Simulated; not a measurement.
Relaxed ZrS2 (CdI2 type):

```
CELL_PARAMETERS angstrom
      3.67430     0.00000     0.00000
     -1.83715     3.18204     0.00000
      0.00000     0.00000     5.86030
ATOMIC_POSITIONS crystal
  Zr 0.00000 0.00000 0.00000
  S  0.33333 0.66667 0.24615
  S  0.66667 0.33333 0.75385
```

In each cell atom 3 (S, nearest neighbour Zr at 2.565 Å; its periodic images, 3.7 Å or more away, move with it) moves by s·(0.000, 0.000, 1.000) (along Cartesian z), the rest being held.

Calculation: r2SCAN+rVV10 (plane waves to 500 eV, PAW, scalar-relativistic). k mesh 8×8×5 (Γ-centred), Fermi-Dirac smearing 0.05 eV. Energies are smeared free energies. As the smearing reaches across the gap at some points, energies and forces of such displacements shift with the k mesh and the smearing. ZrS2 is run without spin polarisation. ZrS2 was relaxed with its symmetry unable to fall. ΔE is measured from the undisplaced structure. The last digit holds for this mesh only.

| s (Å) | ΔE (meV/cell) |
|---|---|
| -0.770 | withheld |
| -0.616 | 1552.2 |
| -0.462 | 928.6 |
| -0.308 | 434.5 |
| -0.154 | 113.3 |
| 0.000 | 0.0 |
| 0.154 | 119.8 |
| 0.308 | 485.8 |
| 0.462 | 1095.8 |
| 0.616 | 1927.0 |
| 0.770 | 2931.3 |

Task: Fit a polynomial form (powers 2, 3, 4) to the given rows and predict ΔE at s = -0.770.

Result: Least squares on the 10 given rows: ΔE = (4992)·s² + (798.4)·s³ + (-1109)·s⁴, in meV/cell with s in Å; root-mean-square residual 4.03 meV/cell. At -0.770 the fit gives 2205.4 meV/cell; the calculation gives 2255.9 meV/cell, so the extrapolation is off by -50.5 (-2.2 %). The quadratic term alone would give 2959.8 meV/cell.

(A displaced cell: forces are minus the slopes of the energy, force constants its curvatures, and phonons follow from these.)
